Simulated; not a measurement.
Al2HgSe4:
Space group I-4 (No. 82); a = b = 5.8121 Å, c = 10.8434 Å, α = β = γ = 90.00°

```
atom  site  symmetry       x       y       z
----  ----  --------  ------  ------  ------
Al      2d      -4..  0.5000  0.0000  0.2500
Al      2b      -4..  0.0000  0.0000  0.5000
Hg      2a      -4..  0.0000  0.0000  0.0000
Se      8g         1  0.2695  0.2707  0.1370
```
(The calculation used a cell of 7 atoms; values per cell refer to that cell.)

Relaxed at zero pressure with plane-wave PAW HSE06.

Problem. The volume is raised by 9 % and shape and atoms relax at that volume. What pressure results, and how do the axes share the change?

Solution. -2.7 GPa; a 3.2 %, b 3.2 %, c 2.4 %; the energy rises by 21 meV/atom.

Problem. The gap sampled on the k-mesh is 2.42 eV before. And after?

Solution. 2.14 eV.

Problem. Give the new structure.

Solution. 
Space group I-4 (No. 82); a = 5.995 Å, b = 5.995 Å, c = 11.108 Å, α = 90.00°, β = 90.00°, γ = 90.00°

```tsv
atom	site	symmetry	x	y	z
Al	2d	-4..	0.5000	0.0000	0.2500
Al	2b	-4..	0.0000	0.0000	0.5000
Hg	2a	-4..	0.0000	0.0000	0.0000
Se	8g	1	0.2808	0.2612	0.1322
```

The phase is kept; no other phase was compared at this pressure.

The first step of the workflow began from a Materials Project structure, measured or hypothetical; the Crystallography Open Database files this formula in space group No. 82, but the cells were not matched. Whether it is the stable phase at ambient conditions was not checked. Symmetry was held in the HSE06 relaxation; its stability against distortions is not shown here. Scalar-relativistic: spin–orbit coupling is off unless named, which matters more the heavier the elements.

Potentials: the later of the program's two PAW sets.
